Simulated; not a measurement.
According to DFT-r²SCAN with PAW potentials, Li₃Sb in the hexagonal phase (P6_3/mmc; Li on 4f, Li on 2b, Sb on 2c) relaxes to a = 4.679 Å, c = 8.330 Å. Li on 4f has 4 nearest neighbours from 2.81 Å (tetrahedral); Li on 2b has 3 nearest neighbours from 2.70 Å (trigonal planar). Against the elements it lies at -0.74 eV/atom, with no fitted shifts.

The Kohn–Sham gap is 0.86 eV (indirect). The valence maximum lies at Γ and the conduction minimum at K (2 equivalent valleys). HSE06 on the same cell gives 0.95 eV. Gap from r²SCAN with spin–orbit coupling: 0.66 eV. The electron mass is 0.24, 0.33, 0.33 mₑ (principal values).

An equation-of-state fit gives a bulk modulus of 29.5 GPa. Bader charges are Li +0.86 to +0.87, Sb -2.59 e.

The first step of the workflow began from a Materials Project structure, measured or hypothetical; the Crystallography Open Database files this formula in space group No. 194, but the cells were not matched. Whether it is the stable phase at ambient conditions was not checked. The r²SCAN relaxation kept the symmetry of its start; whether a distortion lowers the energy is not shown. The references are the lowest solids computed at this level, not always the standard phases. Spin–orbit coupling is left out wherever it is not named.

Potentials: the later of the program's two PAW sets.
